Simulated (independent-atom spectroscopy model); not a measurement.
# X-ray fluorescence of Sm₄MgIr

Material: Sm₄MgIr, density 7.963 g/cm³ (from a DFT-relaxed cell). Calculated with the Sherman equation for a thick sample under monochromatic light: primary fluorescence only, ideal detector. Only a fixed set of main lines is modelled (Kα, Kβ; from Sc Lℓ, Lη, Lα, Lβ1-4,6,15, Lγ1-3; from Gd Mα and Mβ, which are rough), and Siegbahn partners within 80 eV are merged at their weighted mean. Lines under 1 keV or 0.3 % are left out.

Conditions: 12 keV photons, incidence 30°, take-off 60° from the surface.

| energy (keV) | assignment | relative intensity | depth (μm) |
| --- | --- | --- | --- |
| 1.979 | Ir Mα1,2 | 2.2 | 0.37 |
| 2.052 | Ir Mβ | 0.66 | 0.39 |
| 4.993 | Sm Lℓ | 3.4 | 1.6 |
| 5.589 | Sm Lη | 1.5 | 1.9 |
| 5.633 | Sm Lα1,2 | 99.0 | 1.9 |
| 6.196 | Sm Lβ4 | 9.0 | 2.2 |
| 6.206 | Sm Lβ1 | 64.9 | 2.2 |
| 6.317 | Sm Lβ3 | 13.4 | 2.2 |
| 6.370 | Sm Lβ6 | 1.1 | 2.3 |
| 6.587 | Sm Lβ2,15 | 19.9 | 2.3 |
| 7.183 | Sm Lγ1 | 9.3 | 1.8 |
| 7.482 | Sm Lγ2,3 | 4.0 | 1.7 |
| 8.041 | Ir Lℓ | 4.0 | 1.7 |
| 9.167 | Ir Lα1,2 | 100.0 | 2.1 |
| 10.525 | Ir Lβ6 | 1.4 | 2.4 |
| 10.919 | Ir Lβ2,15 | 22.3 | 2.5 |

The depth is the 1/e sampling depth of each line in this geometry.

No peak is listed for Mg: its lines are not excited, lie outside the range or fall under the cut.
